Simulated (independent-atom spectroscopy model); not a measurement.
**X-ray reflectivity of Ag / Ru / WO₃ / InP**

Model calculation of the specular X-ray reflectivity by Parratt recursion with Névot-Croce roughness and Henke factors; no beam divergence or background; θ is the grazing angle of incidence, not 2θ. Photon energy 10000 eV; layers from the top.

```
layer  density (g/cm³)  thickness (nm)  roughness of its top (nm)
   Ag             9.25            2.56                       0.17
   Ru            10.93            1.75                       0.33
  WO₃             7.15            13.5                       0.15
  InP             4.81       substrate                       0.79
```

```csv
θ (°),log₁₀ R
0.09,-0.01
0.13,-0.02
0.17,-0.03
0.21,-0.05
0.25,-0.09
0.29,-0.26
0.33,-0.65
0.37,-0.76
0.41,-0.88
0.45,-1.12
0.49,-1.35
0.53,-1.48
0.57,-1.60
0.61,-1.81
0.65,-2.11
0.69,-2.39
0.73,-2.58
0.77,-2.81
0.81,-3.24
0.85,-3.86
0.89,-3.74
0.93,-3.48
0.97,-3.39
1.01,-3.30
1.05,-3.17
1.09,-3.07
1.13,-3.04
1.17,-3.06
1.21,-3.10
1.25,-3.13
1.29,-3.16
1.33,-3.22
1.37,-3.32
1.41,-3.44
1.45,-3.56
1.49,-3.69
1.53,-3.85
1.57,-4.05
1.61,-4.29
1.65,-4.52
```

The reflectivity stays below one half from 0.33° on. Away from its ends the grid shows 1 minimum deeper than 0.02 in log₁₀ R, and log₁₀ R is -4.5 at 1.65°.
